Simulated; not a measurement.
A starting guess for Sb:

```xyz
2
Lattice="2.1727 1.2544 3.7478 -2.1727 1.2544 3.7478 0.0000 -2.5088 3.7478" Properties=species:S:1:pos:R:3 pbc="T T T"
Sb     0.0000     0.0000     2.6197
Sb     0.0000     0.0000     8.6236
```

Q: What pressure and largest force component does the unnamed program at the r²SCAN+D4 level (PAW) find here?

A: 0.1 GPa and 0.01 eV/Å.

Q: Cell and atoms are relaxed under the start's symmetry. What changes?

A: The volume grows by 0.7 % and the energy changes by -1 meV/atom; space group R-3m. Structure at the end of this first relaxation, on a coarse k-mesh:
```xyz
2
Lattice="2.1676 1.2515 3.7913 -2.1676 1.2515 3.7913 0.0000 -2.5029 3.7913" Properties=species:S:1:pos:R:3 pbc="T T T"
Sb     0.0000     0.0000     2.6436
Sb     0.0000     0.0000     8.7304
```

Symmetry was held in the r²SCAN+D4 relaxation. Spin–orbit coupling is left out wherever it is not named.

Potentials: the later of the program's two PAW sets.
